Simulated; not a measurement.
A starting guess for MoS$_{2}$:

```
CELL_PARAMETERS angstrom
      5.81953     0.00000     0.00000
      0.00000     5.81953     0.00000
      0.00000     0.00000     3.74781
ATOMIC_POSITIONS crystal
  Mo 0.00000 0.00000 0.00000
  Mo 0.50000 0.50000 0.50000
  S  0.30496 0.30496 0.00000
  S  0.80496 0.19504 0.50000
  S  0.19504 0.80496 0.50000
  S  0.69504 0.69504 0.00000
```

Task: What pressure and largest force component does the unnamed program at the PBE level (PAW) find here?

Result: -10.0 GPa and 0.29 eV/Å.

Task: Cell and atoms are relaxed under the start's symmetry. What changes?

Result: The volume shrinks by 12.3 % and the energy changes by -190 meV/atom; space group P4_2/mnm. Structure at the end of this first relaxation, on a coarse k-mesh:
```
CELL_PARAMETERS angstrom
      5.87404     0.00000     0.00000
      0.00000     5.87404     0.00000
      0.00000     0.00000     3.22713
ATOMIC_POSITIONS crystal
  Mo 0.00000 0.00000 0.00000
  Mo 0.50000 0.50000 0.50000
  S  0.28624 0.28624 0.00000
  S  0.78624 0.21376 0.50000
  S  0.21376 0.78624 0.50000
  S  0.71376 0.71376 0.00000
```

A made-up cell: these elements were put on the sites of a structure type; neither database checked (COD, Materials Project) lists it. It is not the phase usual at ambient conditions (space group No. 160, 194). The cell was relaxed with PBE under the symmetry of its start; its stability against distortions is not shown here. No spin polarisation was allowed.

Potentials: the later of the program's two PAW sets.
